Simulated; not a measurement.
Given:

Er₃Si₅:
```cif
data_Er3Si5
_chemical_formula_sum 'Er3 Si5'
_space_group_name_H-M_alt 'P 1'
_space_group_IT_number 1
_cell_length_a 6.59838
_cell_length_b 6.59838
_cell_length_c 4.17234
_cell_angle_alpha 90.000
_cell_angle_beta 90.000
_cell_angle_gamma 120.000
loop_
_space_group_symop_operation_xyz
  'x, y, z'
loop_
_atom_site_label
_atom_site_type_symbol
_atom_site_fract_x
_atom_site_fract_y
_atom_site_fract_z
_atom_site_occupancy
Er1 Er 0.00000 0.64197 0.00000 1
Er2 Er 0.64197 0.00000 0.00000 1
Er3 Er 0.35803 0.35803 0.00000 1
Si1 Si 0.66667 0.33333 0.50000 1
Si2 Si 0.33333 0.66667 0.50000 1
Si3 Si 0.00000 0.27490 0.50000 1
Si4 Si 0.27490 0.00000 0.50000 1
Si5 Si 0.72510 0.72510 0.50000 1
```
Starting moments (μB, in the order of the atoms Er Er Er Si Si Si Si Si): 2.6 2.6 2.6 0.0 0.0 0.0 0.0 0.0.

This is the PBE-relaxed structure.

### Question
All from the unnamed program at the PBE level (PAW), unless another level is named. Estimate the electronic character.

### Answer
metallic (no gap).

### Question
And the density of states at the Fermi level?

### Answer
1.5 states/eV per atom (mean over ±0.08 eV).

Space group P-62m. The start of the workflow was typed in or built on a structure type; neither database checked (COD, Materials Project) lists it. Its standing as an ambient phase is unchecked. Symmetry was held in the PBE relaxation; whether a distortion lowers the energy is not shown. Magnetic state: ferromagnetic, the only order run, not a proven ground state. The 4f shell is in the valence, and the state reached may lie above the lowest one. Other orbital occupations within this spin state were not tried. No Hubbard U is applied. Scalar-relativistic: spin–orbit coupling is off unless named, which matters more the heavier the elements.

Potentials: the earlier of the program's two PAW sets.
